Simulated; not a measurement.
Starting cell, NbP (NbAs type, space group I4_1md):

```
CELL_PARAMETERS angstrom
     -1.67354     1.67354     5.71338
      1.67354    -1.67354     5.71338
      1.67354     1.67354    -5.71338
ATOMIC_POSITIONS crystal
  Nb 0.99928 0.99928 0.00000
  Nb 0.74928 0.24928 0.50000
  P  0.41672 0.41672 0.00000
  P  0.16672 0.66672 0.50000
```

Scan: atom 1 (Nb, nearest neighbour P at 2.542 Å; its periodic images, 3.3 Å or more away, move with it) is displaced along Cartesian x, direction (1.000, 0.000, 0.000) in Cartesian axes, by s. The other atoms stay.

Calculation: PBE (plane waves to 420 eV, PAW, scalar-relativistic). k mesh 16×16×16 (Γ-centred), Fermi-Dirac smearing 0.05 eV. With partly filled bands, energies and forces of such displacements shift with the k mesh and the smearing. F∥ is the force on the atom along that direction. At this level the bands of NbP touch or barely overlap. NbP is run without spin polarisation. NbP was placed on the NbAs prototype; in this space group it isn't among the measured cells at hand, so whether it has been observed is unchecked. NbP was relaxed with its symmetry unable to fall.

| s (Å) | F∥ (eV/Å) |
|---|---|
| -0.250 | 3.681 |
| -0.200 | 2.929 |
| -0.150 | 2.183 |
| -0.100 | 1.448 |
| -0.050 | 0.721 |
| 0.000 | 0.000 |
| 0.050 | -0.721 |
| 0.100 | -1.448 |
| 0.150 | -2.183 |
| 0.200 | -2.929 |
| 0.250 | -3.681 |

Question: What is the force constant k = d²E/ds² of this move at s = 0?

Answer: 14.4 eV/Å². The forces along the line at the two nearest points give (0.721 − (-0.721)) / (2·0.050) = 14.42 eV/Å²; the next pair corrects for the finite step.

(For displaced atoms, the force is minus the slope of the energy, and its curvature is a force constant, which sets phonon frequencies.)
